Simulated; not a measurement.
Ga3Cu and its competing phases

All numbers below come from DFT PBE, scalar-relativistic, plane waves, PAW. All cells share a 420 eV cutoff and Γ-centred k meshes spaced at most about 0.3 Å⁻¹ (about 0.25 or finer for metals, 2π included). No spin polarisation.

Formation energies are uncorrected and refer to the elements' standard structures at the same level.

All energies are static (0 K, no zero-point motion).

The competitors are the elements and 6 reference phases of this chemical system (from databases or known types: Ga2Cu, Ga3Cu, Ga4Cu9, GaCu2, GaCu3, GaCu4), relaxed at the same level; other known phases may be missing.

The candidate was reached from: random cell.

```
CELL_PARAMETERS angstrom
4.06490 0.00000 0.00000
-2.03245 3.52031 0.00000
0.00000 0.00000 4.91787
ATOMIC_POSITIONS crystal
Ga 0.33333 0.66667 0.20336
Ga 0.66667 0.33333 0.79664
Ga 0.00000 0.00000 0.50000
Cu 0.00000 0.00000 0.00000
```

Q: Is it stable, and against what?

A: Not stable. Its formation energy is -0.026 eV/atom. The lowest competing mixture at this composition is this:

| phase | space group | source | share of atoms | ΔE_f (eV/atom) |
| --- | --- | --- | --- | --- |
| Ga | - | element | 0.2500 | -0.0013 |
| Ga2Cu | P4/mmm (No. 123) | COD | 0.7500 | -0.080 |

The lowest database cell of Ga (-0.0013) lies slightly below the reference, hence the non-zero entry.

The mixture lies at -0.060 eV/atom, and the candidate lies 34 meV/atom above it. The candidate matches no cell in the subsets of the Crystallography Open Database and the Materials Project at hand. That margin is within the range where metastable phases are often made. Checks: no imaginary mode at Γ (other wave vectors untested).
